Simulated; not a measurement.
Given:

TaCu3Te4:
```
TaCu3Te4
1.0
    5.96106     0.00000     0.00000
    0.00000     5.96106     0.00000
    0.00000     0.00000     5.96106
Ta Cu Te
1 3 4
Direct
  0.00000   0.00000   0.00000
  0.00000   0.50000   0.00000
  0.50000   0.00000   0.00000
  0.00000   0.00000   0.50000
  0.25644   0.74356   0.74356
  0.74356   0.74356   0.25644
  0.74356   0.25644   0.74356
  0.25644   0.25644   0.25644
```

This is the r²SCAN-relaxed structure.

Q: All from r²SCAN in a plane-wave PAW code, unless another level is named. Predict the band gap.

A: 1.32 eV (indirect).

Q: What about the smallest direct gap on the standard path?

A: 1.78 eV.

Q: Next, the formation energy from the elements (no fitted shifts)?

A: -0.33 eV/atom.

Q: Next, the valence-band maximum?

A: at R.

Space group P-43m. The first step of the workflow began from a Materials Project structure, measured or hypothetical; the Crystallography Open Database copy checked does not list it. Whether it is the stable phase at ambient conditions was not checked. The cell was relaxed with r²SCAN under the symmetry of its start; its stability against distortions is not shown here. No spin polarisation was allowed. The references are the lowest solids computed at this level, not always the standard phases. Spin–orbit coupling is left out wherever it is not named.

Potentials: the later of the program's two PAW sets.
